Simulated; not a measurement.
**Is this Te2As3 stable against decomposition?**

Method: DFT PBE, scalar-relativistic, plane waves, PAW. All cells share a 420 eV cutoff and Γ-centred k meshes spaced at most about 0.3 Å⁻¹ (about 0.25 or finer for metals, 2π included). No spin polarisation.

Formation energies are uncorrected and refer to the elements' standard structures at the same level.

All energies are static (0 K, no zero-point motion). Weakly bound directions are ill-defined at this level, which has no dispersion term (Te2As3 P-3m1, Te3As2 C2/m). Spin–orbit coupling, which can matter for Te, is left out. In Te2As3 P-3m1 an odd number of electrons in the primitive cell allows no gap without spin; a larger cell or a magnetic state could open one. The reference forms of As and Te are held partly by dispersion forces, which this level lacks.

The competitors are the elements and 3 reference phases of this chemical system (from databases or known types: Te3As2, TeAs, TeAs2), relaxed at the same level; other known phases may be missing.

The candidate was reached from: Si2Rh3 type (P-3m1).

Space group P-3m1 (No. 164). a = 5.171 Å, b = 5.171 Å, c = 5.979 Å, α = 90.00°, β = 90.00°, γ = 120.00°
| atom | site | symmetry | x | y | z |
| --- | --- | --- | --- | --- | --- |
| Te | 2d | 3m. | 0.3333 | 0.6667 | 0.2278 |
| As | 2d | 3m. | 0.3333 | 0.6667 | 0.7819 |
| As | 1a | -3m. | 0.0000 | 0.0000 | 0.0000 |

**Question.** Is it stable, and against what?

**Answer.** Not stable. Its formation energy is 0.400 eV/atom. The lowest competing mixture at this composition is this:

```json
{"phase": "As", "space group": "-", "source": "element", "share of atoms": "0.3333", "ΔE_f (eV/atom)": "-0.0010"}
{"phase": "Te3As2", "space group": "C2/m (No. 12)", "source": "COD", "share of atoms": "0.6667", "ΔE_f (eV/atom)": "-0.016"}
```

The lowest database cell of As (-0.0010) lies slightly below the reference, hence the non-zero entry.

The mixture lies at -0.011 eV/atom, and the candidate lies 0.41 eV/atom above it. The candidate matches no cell in the subsets of the Crystallography Open Database and the Materials Project at hand. A phase this far over the hull is unlikely to be made.
